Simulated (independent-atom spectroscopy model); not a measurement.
## SmCu₆: electron backscattering and penetration

Material: SmCu₆, density 8.85 g/cm³ (from a DFT-relaxed cell). Monte Carlo simulation with 6000 electron tracks, free-atom Dirac elastic cross sections and the Joy-Luo stopping power; no straggling, secondaries or channelling.

Beam tilt 70° from the normal.

```
beam (keV)  backscatter coefficient  mean exit energy / beam energy  depth holding 99 % of tracks (nm)  median deposition depth (nm)  radius holding 90 % of exits (nm)
         3                     0.60                            0.78                                 46                           9.8                                 29
        25                     0.61                            0.83                               1300                           340                                780
        50                     0.63                            0.84                               4200                          1100                               2500
```

Run: 1.5 s of CPU time on 1 thread of Intel(R) Xeon(R) Processor @ 2.60GHz (shared host), peak memory 0.87 GiB.
